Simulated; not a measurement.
CeO$_{2}$ (rutile, P4_2/mnm) at seven volumes, DFT-r²SCAN with PAW potentials, shape and atoms relaxed at each. One row is withheld.

| V (Å³/atom) | P (GPa) | gap on the k-mesh (eV) |
|---|---|---|
| 14.335 | 15.56 | 2.77 |
| 14.808 | ? | ? |
| 15.281 | 4.39 | 2.50 |
| 15.753 | 0.00 | 2.34 |
| 16.226 | -3.62 | 2.20 |
| 16.698 | -6.58 | 2.09 |
| 17.171 | -8.81 | 2.02 |

### Question
Fit the shown pressures and predict the withheld one.

### Answer
Third-order Birch–Murnaghan: P = (3/2)B₀(x^(7/2) − x^(5/2))[1 + (3/4)(B′ − 4)(x − 1)] with x = (V₀/V)^(2/3). Least squares on the six rows gives V₀ = 15.754 Å³/atom, B₀ = 129.3 GPa, B′ = 5.18. At V = 14.808, x = 1.0421 and P = 9.40 GPa. The run itself gave 9.56 GPa.

### Question
Do the same for the gap.

### Answer
A parabola in y = ln(V/V₀) gives E_g = 2.34 + (-4.3)y + (4)y² eV; at y = -0.0619 that is 2.62 eV. The run gave 2.68 eV, so a parabola is too simple here; the band edges may move to other bands or points, which these rows alone do not show.

The first step of the workflow began from a Materials Project structure, measured or hypothetical; the Crystallography Open Database copy checked does not list it. It is not the phase usual at ambient conditions (space group No. 225). The r²SCAN relaxation kept the symmetry of its start; whether a distortion lowers the energy is not shown. No spin polarisation was allowed. The 4f shell is in the valence. No Hubbard U is applied. Scalar-relativistic: spin–orbit coupling is off unless named, which matters more the heavier the elements.

Potentials: the later of the program's two PAW sets.
